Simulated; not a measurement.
SiSe2 (SiS2 type, space group Ibam)

```xyz
6
Lattice="-3.3074 5.6346 2.9663 3.3074 -5.6346 2.9663 3.3074 5.6346 -2.9663" Properties=species:S:1:pos:R:3 pbc="T T T"
Se     2.0562     4.3967     0.0000
Se    -2.0562     4.3967     2.9663
Se     5.3636     1.2379     0.0000
Se     1.2513     1.2379     2.9663
Si     0.0000     0.0000     1.4831
Si     0.0000     0.0000     4.4494
```

In each cell atom 4 (Se, nearest neighbour Si at 2.302 Å; its periodic images, 5.9 Å or more away, move with it) moves by s·(0.707, 0.707, 0.000) (along Cartesian [110]), the rest being held.

Computed with PBE (plane waves to 420 eV, PAW, scalar-relativistic). k mesh 6×6×6 (Γ-centred), Fermi-Dirac smearing 0.05 eV. Energies are smeared free energies. SiSe2 was relaxed with its symmetry unable to fall. This is the known chain structure of SiSe2 at its PBE volume, which is too large, since PBE lacks the van der Waals attraction between the chains. ΔE is measured from the undisplaced structure.

Task: Predict the ΔE (meV/cell) at s (Å) = -0.460, -0.184, -0.092, 0.092, 0.184, 0.276, 0.368, 0.460.

Result: 
| s (Å) | ΔE (meV/cell) |
|---|---|
| -0.460 | 2277 |
| -0.184 | 294 |
| -0.092 | 68 |
| 0.092 | 58 |
| 0.184 | 214 |
| 0.276 | 442 |
| 0.368 | 723 |
| 0.460 | 1037 |

(For displaced atoms, the force is minus the slope of the energy, and its curvature is a force constant, which sets phonon frequencies.)
